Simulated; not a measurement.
## Does relaxation matter for the field gradients of K₃Ag₂F₇?

Start: a refined structure from the COD, atoms as given.

```cif
data_structure
_symmetry_space_group_name_H-M 'P 1'
_symmetry_Int_Tables_number 1
_cell_length_a 10.8781
_cell_length_b 10.8781
_cell_length_c 6.2134
_cell_angle_alpha 90.000
_cell_angle_beta 90.000
_cell_angle_gamma 146.114
_cell_volume 409.93
loop_
_atom_site_label
_atom_site_type_symbol
_atom_site_fract_x
_atom_site_fract_y
_atom_site_fract_z
_atom_site_occupancy
K1 K 0.81210 0.18790 0.50000 1
K2 K 0.18790 0.81210 0.50000 1
K3 K 0.68790 0.31210 0.00000 1
K4 K 0.31210 0.68790 0.00000 1
K5 K 0.00000 0.00000 0.50000 1
K6 K 0.50000 0.50000 0.00000 1
Ag7 Ag 0.39840 0.60160 0.50000 1
Ag8 Ag 0.60160 0.39840 0.50000 1
Ag9 Ag 0.10160 0.89840 0.00000 1
Ag10 Ag 0.89840 0.10160 0.00000 1
F11 F 0.50000 0.50000 0.50000 1
F12 F 0.00000 0.00000 0.00000 1
F13 F 0.29430 0.70570 0.50000 1
F14 F 0.70570 0.29430 0.50000 1
F15 F 0.20570 0.79430 0.00000 1
F16 F 0.79430 0.20570 0.00000 1
F17 F 0.11050 0.30390 0.30180 1
F18 F 0.88950 0.69610 0.30180 1
F19 F 0.69610 0.88950 0.69820 1
F20 F 0.30390 0.11050 0.69820 1
F21 F 0.38950 0.19610 0.19820 1
F22 F 0.61050 0.80390 0.19820 1
F23 F 0.80390 0.61050 0.80180 1
F24 F 0.19610 0.38950 0.80180 1
```

Atoms are numbered from 1 in the order listed; like atoms form one site, named after its first atom.

The numbers come from a DFT calculation (PBE, plane waves and PAW, scalar-relativistic, 420 eV cutoff, Γ-centred 6×6×6 k-points, Fermi–Dirac smearing 0.05 eV).

The largest force at the start is 1.4 eV/Å. Relaxing the ions at fixed cell moves them by 0.421 Å at most (atom 24, F) and 0.254 Å rms. End positions:

```
CELL_PARAMETERS angstrom
3.17010 -10.40595 0.00000
3.17010 10.40595 0.00000
0.00000 0.00000 6.21340
ATOMIC_POSITIONS crystal
K 0.82045 0.17955 0.50000
K 0.17955 0.82045 0.50000
K 0.67955 0.32045 0.00000
K 0.32045 0.67955 0.00000
K 0.00000 0.00000 0.50000
K 0.50000 0.50000 0.00000
Ag 0.39929 0.60071 0.50000
Ag 0.60071 0.39929 0.50000
Ag 0.10071 0.89929 0.00000
Ag 0.89929 0.10071 0.00000
F 0.50000 0.50000 0.50000
F 0.00000 0.00000 0.00000
F 0.29739 0.70261 0.50000
F 0.70261 0.29739 0.50000
F 0.20261 0.79739 0.00000
F 0.79739 0.20261 0.00000
F 0.15979 0.35188 0.25582
F 0.84021 0.64812 0.25582
F 0.64812 0.84021 0.74418
F 0.35188 0.15979 0.74418
F 0.34021 0.14812 0.24418
F 0.65979 0.85188 0.24418
F 0.85188 0.65979 0.75582
F 0.14812 0.34021 0.75582
```

```json
{"site": "K1", "atom": "1", "moved (Å)": "0.174", "first shell before": "3 F at 2.21–2.62 Å; also 6 F at 3.13–3.25 Å", "first shell after": "1 F at 2.45 Å; also 4 F at 2.82 Å", "V_zz before (10²¹ V/m²)": "-5.02", "η before": "0.46"}
{"site": "K5", "atom": "5", "moved (Å)": "0.000", "first shell before": "12 F at 2.70–3.32 Å", "first shell after": "12 F at 2.99–3.17 Å", "V_zz before (10²¹ V/m²)": "-1.21", "η before": "0.12"}
{"site": "Ag", "atom": "7", "moved (Å)": "0.019", "first shell before": "6 F at 2.11–2.29 Å", "first shell after": "6 F at 2.10–2.27 Å", "V_zz before (10²¹ V/m²)": "-3.92", "η before": "0.81"}
{"site": "F11", "atom": "11", "moved (Å)": "0.000", "first shell before": "2 Ag at 2.11 Å, angle 180°", "first shell after": "2 Ag at 2.10 Å, angle 180°", "V_zz before (10²¹ V/m²)": "20.8", "η before": "0.01"}
{"site": "F13", "atom": "13", "moved (Å)": "0.064", "first shell before": "1 Ag at 2.17 Å, 1 K at 2.21 Å, angle 180°", "first shell after": "1 Ag at 2.12 Å, 1 K at 2.45 Å, angle 180°", "V_zz before (10²¹ V/m²)": "7.84", "η before": "0.02"}
{"site": "F17", "atom": "17", "moved (Å)": "0.421", "first shell before": "2 Ag at 2.23–2.29 Å, 2 K at 2.62–2.70 Å; also 2 K at 3.25–3.32 Å", "first shell after": "2 Ag at 2.17–2.27 Å, angle 175°; also 2 K at 2.82 Å", "V_zz before (10²¹ V/m²)": "13.65", "η before": "0.07"}
```

Q: How do the gradients change?

A: 

| site | atom | V_zz after | η after | change of V_zz |
| --- | --- | --- | --- | --- |
| K1 | 1 | -2.00 | 0.05 | +3.02 |
| K5 | 5 | 0.40 | 0.14 | +1.61 |
| Ag | 7 | -4.15 | 0.18 | -0.23 |
| F11 | 11 | 20.0 | 0.01 | -0.79 |
| F13 | 13 | 9.29 | 0.02 | +1.45 |
| F17 | 17 | 13.28 | 0.08 | -0.37 |

The largest change of V_zz is on K1, from -5.02 to -2.00. In per cent, |V_zz| changes by -60 on K, +6 on Ag, -4 to +18 on F (all sites that start above 2). Where |V_zz| stays above 0.1, η moves most on Ag, from 0.81 to 0.18. V_zz changes sign on K5 (same axis).

The run finds no gap above 0.1 eV (a metal, or nearly one), so the gradients can move by 10 % or more with the k-mesh. Without spin–orbit coupling (the program notes it for Ag) the gradients can shift by some per cent, and by up to a factor of two, as the program warns.
Before: At this cell the principal stresses reach 7 GPa in size with PBE, which can matter for small gradients.

Timing: of two timed runs behind this (inputs of 24 atoms), the shorter took 2.9 min of wall time and the longer 15 min, on 2 threads of Arm Neoverse V2. Launch command: `dft run input.yaml --threads 2 --pin off --max-ram 5120MiB --backend cpu --events-out ev --progress --plain --runs-dir out`. The hosts were shared, and the program was a development build.
